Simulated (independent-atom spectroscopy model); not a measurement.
Angle-resolved photoemission from 2.1 nm GaN on SrTiO₃

Simulated: angle-resolved photoelectron peak ratio of a uniform film on a substrate, with effective attenuation lengths from TPP-2M inelastic mean free paths (nominal band gaps) corrected for elastic scattering by the single-scattering albedo, Dirac-Hartree-Slater cross sections, magic-angle geometry in the dipole approximation. Angles are from the surface normal. Film GaN (6.04 g/cm³) on SrTiO₃ (5.12 g/cm³), photon energy 9251.7 eV, peaks Ga 2s (film) and Ti 1s (substrate).

Attenuation lengths: 9.69 nm for the film peak in the film, 5.61 nm for the substrate peak in the film and 5.83 nm in the substrate.

The ratio is R = R∞·[1 − exp(−d/(L_f cos θ))]/exp(−d/(L_s cos θ)), with L_f and L_s the first two lengths and R∞ = 0.9577 the ratio of the bulk signals, which holds the third.

```csv
emission angle (°),film/substrate ratio
0,0.271
10,0.277
20,0.294
30,0.327
40,0.385
45,0.429
50,0.491
55,0.579
```
